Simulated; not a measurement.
One stationary structure of Zr. Space group P6₃/mmc (No. 194), hcp (Mg type). These are PBE (plane waves to 420 eV, PAW, scalar-relativistic) values and carry that method's errors.

Space group P6₃/mmc (No. 194); a = 3.2316 Å, b = 3.2316 Å, c = 5.1736 Å, α = 90.00°, β = 90.00°, γ = 120.00°

| atom | site | symmetry | x | y | z |
|---|---|---|---|---|---|
| Zr | 2c | -6m2 | 0.3333 | 0.6667 | 0.2500 |

Volume per atom: 23.40 Å³
Band gap: no gap (metallic)
Density of states at the Fermi level: about 0.97 states/eV/atom (0.05 eV Fermi–Dirac broadening, 17×17×9 k-mesh)
Shortest distances: Zr–Zr 3.19 Å
k-mesh: 17×17×9

No spin polarisation in the result.

The run could not lose the symmetry of its start.

It was reached from a disturbed copy of a I4/mmm (No. 139) cell (AFLOW prototype A_tI2_139_a (A_a)), against which it lies -0.06 eV/atom.
